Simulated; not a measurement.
FePt (L1₀ or tetragonal B2, space group No. 123) at seven volumes, DFT-PBEsol with PAW potentials, shape and atoms relaxed at each. One row is withheld.

| V (Å³/atom) | P (GPa) |
|---|---|
| 12.209 | 27.82 |
| 12.611 | 17.02 |
| 13.014 | 7.80 |
| 13.416 | 0.01 |
| 13.819 | ? |
| 14.221 | -11.74 |
| 14.624 | -16.03 |

Problem. Fit the shown pressures and predict the withheld one.

Solution. P = (3/2)B₀(x^(7/2) − x^(5/2))[1 + (3/4)(B′ − 4)(x − 1)] with x = (V₀/V)^(2/3). Least squares on the six rows gives V₀ = 13.422 Å³/atom, B₀ = 232 GPa, B′ = 4.99. At V = 13.819, x = 0.9808 and P = -6.29 GPa. The run itself gave -6.46 GPa.

Space group P4/mmm (L1₀ or tetragonal B2). The PBEsol relaxation kept the symmetry of its start. Magnetic state: ferromagnetic, chosen from 5 collinear starts compared on coarse meshes (ties went to the first, and starts can fall back to one state), not a proven ground state. Textbook magnetic order: ferromagnetic. Scalar-relativistic: spin–orbit coupling is off unless named, which matters more the heavier the elements.

Potentials: the earlier of the program's two PAW sets. The files were generated under PBE; for other functionals the program regenerates the frozen cores, and for LDA and PBEsol the local potential too.
